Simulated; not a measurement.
# BePF, settings compared

Run with:

```bash
dft run input.yaml --threads 1 --pin off --max-ram 2560MiB --backend cpu --events-out ev --progress --plain --runs-dir out
```

Input:

```yaml
crystal:
  lattice:
    - [3.610377, 0.0, 0.0]
    - [0.0, 3.610377, 0.0]
    - [0.0, 0.0, 6.020955]
  atoms:
    - { symbol: Be, position: [0.0, 0.0, 0.0] }
    - { symbol: Be, position: [0.5, 0.5, 0.0] }
    - { symbol: F, position: [0.5, 0.0, 0.659] }
    - { symbol: F, position: [0.0, 0.5, 0.341] }
    - { symbol: P, position: [0.5, 0.0, 0.219] }
    - { symbol: P, position: [0.0, 0.5, 0.781] }
  symmetry: { tolerance: 0.0003 }
kpoints:
  mp_grid: { grid: [5, 5, 3], shift: [0, 0, 0] }
magnetization:
  spin_polarized: false
scf:
  occupations: { method: fermi_dirac, width: 0.1059 }
hamiltonian:
  pseudopotentials: { kind: paw }
  xc: pbe
basis:
  ecutwfc: 420
output:
  forces: true
  stress: true
  eigenvalues: true
relax:
  max_steps: 40
  cell: {}
```

Origin of the cell: a known structure type with other elements, at an estimated volume, so it need not be a known compound.

Output of this run (shortened):

```
SCF iter   1: F=—  HF=-3308.797247 eV  Δρ=6.34e-3  dr2=5.16e-2
SCF iter   2: F=—  HF=-3308.791142 eV  Δρ=3.04e-3  dr2=1.15e-2
SCF iter   3: F=—  HF=-3308.789261 eV  Δρ=7.02e-4  dr2=1.30e-3
SCF iter   4: F=—  HF=-3308.789036 eV  Δρ=2.17e-4  dr2=1.39e-4
SCF iter   5: F=—  HF=-3308.789023 eV  Δρ=8.11e-5  dr2=1.10e-5
SCF iter   6: F=—  HF=-3308.789025 eV  Δρ=1.97e-5  dr2=7.45e-7
SCF iter   7: F=-3308.789026 eV  HF=-3308.789026 eV  Δρ=6.10e-6  dr2=2.86e-8
relax step   1: F+E_penalty+E_count = -3308.789026 eV  Δ(F+E_penalty+E_count) = +0.000e0 eV  max|allowed force component| = 7.283e-1 eV/Å  Δτ_max = 0.0000 Å  P = -2.339 GPa  Ω = 78.482 Å³  (7 […]
relax step   2: F+E_penalty+E_count = -3309.315613 eV  Δ(F+E_penalty+E_count) = -5.266e-1 eV  max|allowed force component| = 1.393e0 eV/Å  Δτ_max = 0.1959 Å  P = -3.757 GPa  Ω = 77.424 Å³  en […]
relax step   3: F+E_penalty+E_count = -3310.341568 eV  Δ(F+E_penalty+E_count) = -1.026e0 eV  max|allowed force component| = 2.422e0 eV/Å  Δτ_max = 0.1657 Å  P = -2.846 GPa  Ω = 74.529 Å³  ene […]
relax step   4: F+E_penalty+E_count = -3311.921741 eV  Δ(F+E_penalty+E_count) = -1.580e0 eV  max|allowed force component| = 3.046e0 eV/Å  Δτ_max = 0.1895 Å  P = -0.139 GPa  Ω = 71.598 Å³  ene […]
relax step   5: F+E_penalty+E_count = -3312.716221 eV  Δ(F+E_penalty+E_count) = -7.945e-1 eV  max|allowed force component| = 3.082e0 eV/Å  Δτ_max = 0.1958 Å  P = +11.071 GPa  Ω = 69.818 Å³  e […]
[… 20 lines left out …]
relax step  26: F+E_penalty+E_count = -3313.602250 eV  Δ(F+E_penalty+E_count) = +7.638e-4 eV  max|allowed force component| = 4.032e-3 eV/Å  Δτ_max = 0.0132 Å  P = +0.021 GPa  Ω = 103.696 Å³ […]
relax step  27: F+E_penalty+E_count = -3313.604749 eV  Δ(F+E_penalty+E_count) = -2.499e-3 eV  max|allowed force component| = 4.514e-3 eV/Å  Δτ_max = 0.0000 Å  P = +0.027 GPa  Ω = 103.696 Å³  stress off target by 8.11e-2 GPa […]
relax step  28: F+E_penalty+E_count = -3313.604176 eV  Δ(F+E_penalty+E_count) = +5.722e-4 eV  max|allowed force component| = 5.311e-3 eV/Å  Δτ_max = 0.0128 Å  P = +0.009 GPa  Ω = 104.289 Å³ […]
relax step  29: F+E_penalty+E_count = -3313.604013 eV  Δ(F+E_penalty+E_count) = +1.629e-4 eV  max|allowed force component| = 6.701e-4 eV/Å  Δτ_max = 0.0027 Å  P = -0.000 GPa  Ω = 104.423 Å³ […]
relax step  30: F+E_penalty+E_count = -3313.604863 eV  Δ(F+E_penalty+E_count) = -8.496e-4 eV  max|allowed force component| = 4.666e-4 eV/Å  Δτ_max = 0.0000 Å  P = +0.003 GPa  Ω = 104.423 Å³  stress off target by 2.08e-2 GPa […]
SCF 30 converged in 6 iterations: F = -3313.604863 eV  dr2 = 1.77e-12
basis re-selected at this cell: Δ(F+E_penalty+E_count) = -8.496e-4 eV, ΔP = +0.003 GPa vs the last step (what re-selecting the basis moved, of the pressure what is left beyond the Pulay corre […]
SCF converged after 6 iterations
Free energy (F): -3313.604863 eV
Harris-Foulkes:  -3313.604863 eV  (|F-HF|=2.46e-11)
Internal energy: -3313.585535 eV  (E = F + TS)
E sigma→0 (E₀):  -3313.595199 eV
Entropy (-TS):   -0.019328 eV (-3.221 meV/atom)
Fermi energy:    3.288141 eV
--- Per-component energies (eV) ---
  E_band       = -164.210464
  E_kinetic    = 595.647076
  E_local      = -1813.837578  (includes V_loc(G=0)·N_el)
  E_nonlocal   = 221.800882
  E_hartree    = 673.627354
  E_xc         = -320.705650
  E_vxc        = -365.715222  (∫ρ·V_xc dr)
  E_paw        = -1658.216721  (= ΣΔE_a)
  E_vpaw       = -149.364399  (= ΣTr[D̂ρ^β])
  E_aug_tail   = 0.004102  (compensation charges beyond the density's cutoff)
  E_ewald      = -1011.905000
  E_smearing   = -0.019328  (= −TS)
  Σ components = -3313.604863   (vs F -3313.604863, Δ=0.00e0)
--- Forces (eV/Å), atoms counted from 1 ---
  atom   1  Be     0.000000     0.000000    -0.000000
  atom   2  Be     0.000000     0.000000     0.000000
  atom   3  F      0.000000     0.000000     0.000060
  atom   4  F      0.000000     0.000000    -0.000060
  atom   5  P      0.000000     0.000000     0.000467
  atom   6  P      0.000000     0.000000    -0.000467
  max |Σ_I F_I| component: 2.22e-16 eV/Å
--- Stress (GPa, compression-positive) ---
       -0.006006       0.000000       0.000000
        0.000000      -0.006006       0.000000
        0.000000       0.000000       0.020771
  P = ⅓ Tr σ = 0.0029 GPa (0.029 kbar)
--- Relaxed structure (25 steps of the walk, 25 accepted, 5 SCFs on fresh bases) ---
  F+E_penalty+E_count = -3313.604863 eV   max|allowed force component| = 4.666e-4 eV/Å   (the final SCF, on the basis selected at the relaxed cell)
  cell:  # Å, volume = 104.4235 Å³
    - [3.772592, 0.0, 0.0]
    - [0.0, 3.772592, 0.0]
    - [0.0, 0.0, 7.336999]
  atoms:
    - { symbol: Be, position: [0.0, 0.0, 9.123e-19] }
    - { symbol: Be, position: [0.5, 0.500000, 9.123e-19] }
    - { symbol: F, position: [0.5, 0.0, 0.367589] }
    - { symbol: F, position: [0.0, 0.500000, 0.632411] }
    - { symbol: P, position: [0.5, 0.0, 0.147886] }
    - { symbol: P, position: [0.0, 0.500000, 0.852114] }
```

The same input was run again with these changes:

1. `basis.ecutwfc` 420 → "200 eV"
2. `scf.convergence.dr2_threshold` default → 1.0e-11
3. `basis.xc_grid` default → 4; `hamiltonian.xc` pbe → r2scan; `scf.n_extra_bands` default → 2
4. `scf.mixing.preconditioner` default → resta; `scf.convergence.dr2_threshold` default → 0.0001

| run | end | SCF iterations | volume (Å³/atom) | max force component (eV/Å) | moment (μB) | ΔE(σ→0) (meV/atom) |
| --- | --- | --- | --- | --- | --- | --- |
| base | converged | 188 | 17.40 | 0.000 | – | 0 |
| 1 | relaxation steps ran out | 258 | – | – | – | – |
| 2 | converged | 269 | 17.40 | 0.001 | – | 0.00 |
| 3 | converged | 111 | 13.82 | 0.002 | – | – |
| 4 | relaxation steps ran out | 177 | – | – | – | – |

Energies are compared only where functional, datasets, charge and starting cell are the same.

Caveats of the base run: no dispersion correction, so spacings can come out too large where layers or molecules are weakly bound; no spin, though holes on the anions or broken bonds may carry moments; the k mesh is coarse if the cell is a metal; the relaxation held the start's symmetry, so the end may be a saddle point.

Run 3: the cutoff lies below the datasets' advice.

The base run ran for 34 s on 1 thread of Intel(R) Xeon(R) 6975P-C (Granite Rapids) (shared host), peak memory 0.41 GiB, from the program's own first density.
